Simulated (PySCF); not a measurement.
**What different calculations give for C4H4O3 (SMILES C=C1OCOC1=O)**

```json
[
 {"quantity": "dipole moment", "value": "3.16 D", "level": "B3LYP/def2-TZVP, PySCF", "conditions": "[1]"},
 {"quantity": "dipole moment", "value": "3.11 D", "level": "PBE/def2-TZVP, PySCF", "conditions": "[1]"},
 {"quantity": "highest occupied level", "value": "-7.17 eV", "level": "B3LYP/def2-TZVP, PySCF", "conditions": "[1]"},
 {"quantity": "highest occupied level", "value": "-6.14 eV", "level": "PBE/def2-TZVP, PySCF", "conditions": "[1]"},
 {"quantity": "mean static polarisability", "value": "56.7 bohr³", "level": "B3LYP/def2-TZVP, PySCF", "conditions": "[1]"},
 {"quantity": "mean static polarisability", "value": "58.4 bohr³", "level": "PBE/def2-TZVP, PySCF", "conditions": "[1]"},
 {"quantity": "orbital gap", "value": "5.40 eV", "level": "B3LYP/def2-TZVP, PySCF", "conditions": "[1]"},
 {"quantity": "orbital gap", "value": "3.70 eV", "level": "PBE/def2-TZVP, PySCF", "conditions": "[1]"}
]
```

[1] gas phase, geometry TPSSh-D3(BJ)/def2-SVP.

Each value carries the errors of the level beside it; levels differ from row to row.
